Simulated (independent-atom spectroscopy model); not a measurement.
Simulated: angle-resolved photoelectron peak ratio of a uniform film on a substrate, with effective attenuation lengths from TPP-2M inelastic mean free paths (nominal band gaps) corrected for elastic scattering by the single-scattering albedo, Dirac-Hartree-Slater cross sections, magic-angle geometry in the dipole approximation. Angles are from the surface normal. Film ZnSe (5.1 g/cm³) on Al₂O₃ (3.95 g/cm³), photon energy 1486.7 eV, peaks Zn 2p3/2 (film) and O 1s (substrate).

Attenuation lengths: 0.889 nm for the film peak in the film, 1.57 nm for the substrate peak in the film and 2.06 nm in the substrate.

Q: The model is R = R∞·[1 − exp(−d/(L_f cos θ))]/exp(−d/(L_s cos θ)), with L_f and L_s the lengths of the film and substrate peaks in the film, and R∞ = 0.8536 the ratio of the two bulk signals. How thick is the film?

| emission angle (°) | film/substrate ratio |
| --- | --- |
| 0 | 1.36 |
| 10 | 1.38 |
| 20 | 1.47 |
| 30 | 1.63 |
| 40 | 1.92 |
| 45 | 2.14 |
| 50 | 2.46 |
| 55 | 2.93 |

A: d = 1.2 nm. At normal emission 1 − exp(−d/L_f) = 0.741 and exp(−d/L_s) = 0.466, which gives R ≈ 1.36.
